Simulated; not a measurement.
VN (rock salt, Fm-3m) at seven volumes, plane-wave PAW PBE, scaled uniformly. One row is withheld.

```csv
V (Å³/atom),P (GPa)
7.935,36.37
8.197,22.25
8.458,?
8.720,0.00
8.981,-8.72
9.243,-16.15
9.505,-22.47
```

Q: Fit the shown pressures and predict the withheld one.

A: P = (3/2)B₀(x^(7/2) − x^(5/2))[1 + (3/4)(B′ − 4)(x − 1)] with x = (V₀/V)^(2/3). Least squares on the six rows gives V₀ = 8.720 Å³/atom, B₀ = 314 GPa, B′ = 4.33. At V = 8.458, x = 1.0205 and P = 10.23 GPa. The run itself gave 10.23 GPa.

The PBE relaxation kept the symmetry of its start. The workflow began spin-polarised and lost its moments. The volume moved by -21 % from the start of the relaxation.

Potentials: the later of the program's two PAW sets.
